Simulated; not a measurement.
Formation energies at 0 K from DFT-PBE with PAW potentials, against the elements in the same set-up, with no fitted corrections:

```tsv
phase	ΔH_f (eV/atom)
CoC, rock salt	0.804
CoC6, Amm2 (Pearson symbol oS14)	0.430
Co3C, Fm-3m (C on 4a, Co on 4b, Co on 8c)	0.932
```

Q: Is Co2C, P-3m1 (C on 1a, Co on 2d) stable against these phases and the elements? Estimate its formation energy too.

A: Its ΔH_f is 0.282 eV/atom. The lowest competing mixture is 0.67 Co + 0.33 C (fractions of atoms) at 0.000 eV/atom, so it lies 282 meV/atom above it and would decompose. The full set behind this holds at least three quarters of the ordered compounds of these elements in the selection from the Crystallography Open Database that was checked; others could change the result.

Spin orders computed, not proven ground states: CoC, rock salt ferromagnetic; CoC6, Amm2 (Pearson symbol oS14) ferromagnetic; Co3C, Fm-3m (C on 4a, Co on 4b, Co on 8c) ferromagnetic. Constructed cells (a structure type filled with these elements, in neither database checked): Co2C, P-3m1 (C on 1a, Co on 2d); Co3C, Fm-3m (C on 4a, Co on 4b, Co on 8c). Typed or built starts, not in the databases checked: CoC, rock salt; CoC6, Amm2 (Pearson symbol oS14). Began spin-polarised and lost the moments: Co2C, P-3m1 (C on 1a, Co on 2d). All cells were relaxed under the symmetry of their starts (and spin orders); stability against distortions was not tested throughout.

Potentials: the earlier of the program's two PAW sets.

Formation energies count from the lowest solids of the elements computed at the same level, not from gases.
